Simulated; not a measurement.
A run. Input:

Input:
```yaml
crystal:
  lattice:
    - [5.7467321237, 0.0, 0.0]
    - [0.0, 3.7020893872, 0.0]
    - [0.0, 0.0, 6.0837532559]
  atoms:
    - { symbol: Pt, position: [0.4993386557, 0.25, 0.6911566087] }
    - { symbol: Pt, position: [0.9993386557, 0.25, 0.8088433913] }
    - { symbol: Pt, position: [0.5006613443, 0.75, 0.3088433913] }
    - { symbol: Pt, position: [0.0006613443, 0.75, 0.1911566087] }
    - { symbol: Ge, position: [0.6847944593, 0.25, 0.0884814163] }
    - { symbol: Ge, position: [0.1847944593, 0.25, 0.4115185837] }
    - { symbol: Ge, position: [0.3152055407, 0.75, 0.9115185838] }
    - { symbol: Ge, position: [0.8152055407, 0.75, 0.5884814162] }
kpoints:
  mp_grid: { grid: [7, 11, 7] }
basis: { xc_grid: 2 }
hamiltonian:
  xc: pbesol
  pseudopotentials: { kind: paw }
scf:
  occupations: { method: gaussian, width: 0.05 }
relax:
  f_tol: 0.002
  max_steps: 60
  cell: { stress_tol: 0.015 }
output: { eigenvalues: true }
```

Output (shortened):

```
Pseudopotential: Pt, paw, valence charge 18
Pseudopotential: Ge, paw, valence charge 14
Functional definition: PBEsol
Crystal: 8 atoms, lattice volume = 129.431 Å³
Basis set: ecut = 420 eV, 2543 PW (Γ), exchange–correlation on 80×50×90 points (8 copies of the dense FFT grid, shifted against one another)
Bands: 77, of which v1, the nominal top of the filled ones, is band 64 counted from 1 (63 counted from 0)
Symmetry: 8 space group operations
Space group: Pnma (ITA 62), of the structure as read, at distance tolerance 5.1e-5 Å
k-points: 96 of 539
SCF 1 converged in 7 iterations: F = -66553.320120 eV  dr2 = 4.41e-8
relax step   1: F+E_penalty+E_count = -66553.32012038 eV  Δ(F+E_penalty+E_count) = +0.000e0 eV  max|allowed force component| = 3.920e-2 eV/Å  Δτ_max = 0.0000 Å  P = +0.002 GPa  Ω = 129.431 Å³  (7 SCF iters, dr2 threshold 1.00e-7 eV, accepted)
Crystal: 8 atoms, lattice volume = 129.193 Å³
Basis set: ecut = 420 eV, 2535 PW (Γ), exchange–correlation on 80×50×90 points (8 copies of the dense FFT grid, shifted against one another)
SCF 2 converged in 5 iterations: F = -66553.321437 eV  dr2 = 6.15e-8
relax step   2: F+E_penalty+E_count = -66553.32143735 eV  Δ(F+E_penalty+E_count) = -1.317e-3 eV  max|allowed force component| = 3.179e-2 eV/Å  Δτ_max = 0.0090 Å  P = +0.165 GPa  Ω = 129.193 Å³  energy of the carried Pulay correction = +8.043e-5 eV  (5 SCF …
Crystal: 8 atoms, lattice volume = 129.401 Å³
Basis set: ecut = 420 eV, 2547 PW (Γ), exchange–correlation on 80×50×90 points (8 copies of the dense FFT grid, shifted against one another)
SCF 3 converged in 4 iterations: F = -66553.321778 eV  dr2 = 1.39e-7
relax step   3: F+E_penalty+E_count = -66553.32177773 eV  Δ(F+E_penalty+E_count) = -3.404e-4 eV  max|allowed force component| = 8.656e-3 eV/Å  Δτ_max = 0.0032 Å  P = -0.085 GPa  Ω = 129.401 Å³  energy of the carried Pulay correction = +1.025e-5 eV  (4 SCF …
Crystal: 8 atoms, lattice volume = 129.335 Å³
SCF 4 converged in 5 iterations: F = -66553.321857 eV  dr2 = 9.86e-9
relax step   4: F+E_penalty+E_count = -66553.32185659 eV  Δ(F+E_penalty+E_count) = -7.887e-5 eV  max|allowed force component| = 7.522e-3 eV/Å  Δτ_max = 0.0009 Å  P = +0.008 GPa  Ω = 129.335 Å³  energy of the carried Pulay correction = +3.229e-5 eV  (5 SCF …
Crystal: 8 atoms, lattice volume = 129.322 Å³
SCF 5 converged in 5 iterations: F = -66553.321888 eV  dr2 = 7.43e-10
relax step   5: F+E_penalty+E_count = -66553.32188799 eV  Δ(F+E_penalty+E_count) = -3.140e-5 eV  max|allowed force component| = 3.250e-3 eV/Å  Δτ_max = 0.0011 Å  P = +0.018 GPa  Ω = 129.322 Å³  energy of the carried Pulay correction = +3.686e-5 eV  (5 SCF …
Crystal: 8 atoms, lattice volume = 129.328 Å³
SCF 6 converged in 5 iterations: F = -66553.321891 eV  dr2 = 1.23e-9
relax step   6: F+E_penalty+E_count = -66553.32189147 eV  Δ(F+E_penalty+E_count) = -3.474e-6 eV  max|allowed force component| = 2.167e-4 eV/Å  Δτ_max = 0.0007 Å  P =  0.000 GPa  Ω = 129.328 Å³  energy of the carried Pulay correction = +3.466e-5 eV  (5 SCF …
Crystal: 8 atoms, lattice volume = 129.328 Å³
SCF 7 converged in 6 iterations: F = -66553.321846 eV  dr2 = 1.89e-12
relax step   7: F+E_penalty+E_count = -66553.32184592 eV  Δ(F+E_penalty+E_count) = +4.554e-5 eV  max|allowed force component| = 2.171e-4 eV/Å  Δτ_max = 0.0000 Å  P =  0.000 GPa  Ω = 129.328 Å³  stress off target by 1.06e-3 GPa  SCF on the basis re-selected at …
SCF converged after 6 iterations
Stability not checked: this state was not tested for a lower state beside it, because too few of the mixer's solves of this state at the end of the SCF gave a …
Free energy (F): -66553.321846 eV
Harris-Foulkes:  -66553.321846 eV  (|F-HF|=1.46e-11)
Internal energy: -66553.318761 eV  (E = F + TS)
E sigma→0 (E₀):  -66553.320303 eV
Entropy (-TS):   -0.003085 eV (-0.386 meV/atom)
Fermi energy:    17.801794 eV
--- Per-component energies (eV) ---
  E_band       = -1084.461955
  E_kinetic    = 3007.097626
  E_local      = -15034.863237  (includes V_loc(G=0)·N_el)
  E_nonlocal   = 2492.555501
  E_hartree    = 6173.978503
  E_xc         = -1346.224273
  E_vxc        = -1475.360248  (∫ρ·V_xc dr)
  E_paw        = -45184.896301  (= ΣΔE_a)
  E_vpaw       = -2421.850709  (= ΣTr[D̂ρ^β])
  E_aug_tail   = 0.002017  (compensation charges beyond the density's cutoff)
  E_ewald      = -16665.788267
  E_core_change = 4.819670  (= ΣΔE_core)
  E_smearing   = -0.003085  (= −TS)
  E_closure    = 0.000000  (closes the sum)
  Σ components = -66553.321846   (vs F -66553.321846, Δ=0.00e0)
--- Forces (eV/Å), atoms counted from 1 ---
  atom   1  Pt    -0.00004566     0.00000000     0.00011461
  atom   2  Pt    -0.00004566     0.00000000    -0.00011461
  atom   3  Pt     0.00004566     0.00000000    -0.00011461
  atom   4  Pt     0.00004566     0.00000000     0.00011461
  atom   5  Ge     0.00021709     0.00000000     0.00009390
  atom   6  Ge     0.00021709     0.00000000    -0.00009390
  atom   7  Ge    -0.00021709     0.00000000    -0.00009390
  atom   8  Ge    -0.00021709     0.00000000     0.00009390
  max |Σ_I F_I| component: 1.04e-17 eV/Å
--- Stress (GPa, compression-positive) ---
        0.000218       0.000000       0.000000
        0.000000      -0.001065       0.000000
        0.000000       0.000000       0.000755
  P = ⅓ Tr σ =  0.0000 GPa ( 0.000 kbar)
--- Band table (eV; the first three rows and the last of 96) ---
  k-point 0: bands = ["-81.4017", "-81.3977", "-81.3974", "-81.3934", "-35.6984", "-35.6860", "-35.6758", "-35.6390", "-35.6157", "-35.6120", "-35.6006", "-35.5938", "-35.5720", "-35.5606", "-35.5427", "-35.5400", "-7.3857", "-7.3777", "-7.3771", "-7.3733", …
  k-point 1: bands = ["-81.4016", "-81.3984", "-81.3966", "-81.3935", "-35.6979", "-35.6875", "-35.6734", "-35.6415", "-35.6137", "-35.6115", "-35.6014", "-35.5946", "-35.5713", "-35.5611", "-35.5426", "-35.5402", "-7.3852", "-7.3780", "-7.3768", "-7.3733", …
  k-point 2: bands = ["-81.4013", "-81.3993", "-81.3957", "-81.3938", "-35.6967", "-35.6901", "-35.6681", "-35.6474", "-35.6102", "-35.6093", "-35.6032", "-35.5968", "-35.5694", "-35.5624", "-35.5424", "-35.5406", "-7.3838", "-7.3788", "-7.3759", "-7.3735", …
  k-point 95: bands = ["-81.3980", "-81.3979", "-81.3969", "-81.3968", "-35.6738", "-35.6730", "-35.6655", "-35.6645", "-35.6106", "-35.6104", "-35.5946", "-35.5940", "-35.5722", "-35.5720", "-35.5656", "-35.5654", "-7.3749", "-7.3747", "-7.3702", "-7.3700", …
--- Relaxed structure (6 steps of the walk, 6 accepted, 1 SCFs on fresh bases) ---
  F+E_penalty+E_count = -66553.32184592 eV   max|allowed force component| = 2.171e-4 eV/Å   (the final SCF, on the basis selected at the relaxed cell)
  cell:  # Å, volume = 129.3284 Å³
    - [5.7384948258161135, 0.0, 0.0]
    - [0.0, 3.7157218216772394, 0.0]
    - [0.0, 0.0, 6.065307669054766]
  atoms:
    - { symbol: Pt, position: [0.500923311312778, 0.24999999999999997, 0.6908269142912302] }
    - { symbol: Pt, position: [1.000923311312778, 0.24999999999999997, 0.8091730857087698] }
    - { symbol: Pt, position: [0.49907668868722194, 0.7499999999999999, 0.3091730857087697] }
    - { symbol: Pt, position: [-0.0009233113127781446, 0.7499999999999999, 0.19082691429123033] }
    - { symbol: Ge, position: [0.6845591341943246, 0.24999999999999997, 0.08907070168020909] }
    - { symbol: Ge, position: [0.18455913419432438, 0.24999999999999997, 0.4109292983197909] }
    - { symbol: Ge, position: [0.3154408658056756, 0.7499999999999999, 0.910929298319791] }
    - { symbol: Ge, position: [0.8154408658056755, 0.7499999999999999, 0.5890707016802091] }
```

Cost: around 4 core-minutes (rough) on shared cores.

The PBEsol relaxation kept the symmetry of its start. No spin polarisation was allowed. Spin–orbit coupling is left out wherever it is not named.

Potentials: the later of the program's two PAW sets.

The program is a plane-wave DFT code.
